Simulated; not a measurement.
One crystal and one scan (energy over volume and axial ratio) at two levels, PBE (plane waves to 420 eV, PAW, scalar-relativistic) and PBEsol (plane waves to 420 eV, PAW, scalar-relativistic), each from its own relaxed cell and on its own mesh. The cell shown is that of PBE.

MgO (rock salt)

```yaml
crystal:
  lattice:
    - [0.00000, 2.12693, 2.12693]
    - [2.12693, 0.00000, 2.12693]
    - [2.12693, 2.12693, 0.00000]
  atoms:
    - { symbol: Mg, position: [0.50000, 0.50000, 0.50000] }
    - { symbol: O, position: [0.00000, 0.00000, 0.00000] }
```

Grid over V/V₀ and (c/a)/(c/a)₀, subscript 0 meaning the relaxed cell; the conventional c axis lies along z; no internal relaxation.

The energy includes the smearing's −TS. MgO was relaxed with its symmetry unable to fall. The relaxation of MgO began in P3_121 and ended in this group. Percentages come from the unrounded values. Both scans cover V/V₀ from 0.920 to 1.080 and (c/a)/(c/a)₀ from 0.920 to 1.080.

```json
[
 {"quantity": "Lattice constant a (Å)", "PBE": "4.254", "PBEsol": "4.214", "PBE − PBEsol": "+0.040 (+0.9 %)"},
 {"quantity": "Shear modulus C′ = (C11 − C12)/2 (fit, atoms clamped) (GPa)", "PBE": "88", "PBEsol": "101", "PBE − PBEsol": "-13 (-13 %)"}
]
```

PBE gives the higher value for: lattice constant a. PBE gives the lower value for: shear modulus C′.

(Under strain, the slope of the energy per volume gives the stress and its curvature an elastic modulus.)
